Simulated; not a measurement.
Values for one crystal, relaxed and computed with DFT-r²SCAN with PAW potentials; other levels are named.

| Property | Value |
|---|---|
| Volume per atom | 33.16 Å³ |
| Band gap | 2.58 eV (indirect) |
| Young's modulus | 65.1 GPa |
| Electron effective mass | 0.34, 0.34, 1.3 mₑ (principal values) |
| Debye temperature from the elastic constants | 254 K |
| Static dielectric constant ε0 (ions relaxed, cell fixed) | 13.1 |
| Hole effective mass with spin–orbit coupling, band 2 of 2 at the edge | 0.34 along [100], 0.41 along [110], 0.48 along [111] (mₑ) |

Task: Which of these materials gives this?
(A) BaTe, rock salt
(B) BaS, rock salt
(C) Na2S, anti-fluorite
(D) NiS2, P2_1/c (Ni on 2a, S on 4e)

Result: B, BaS, rock salt

Space group Fm-3m (rock salt). The r²SCAN relaxation kept the symmetry of its start; phonons on a q-mesh show no instability. Spin–orbit coupling is left out wherever it is not named.

Potentials: the later of the program's two PAW sets.
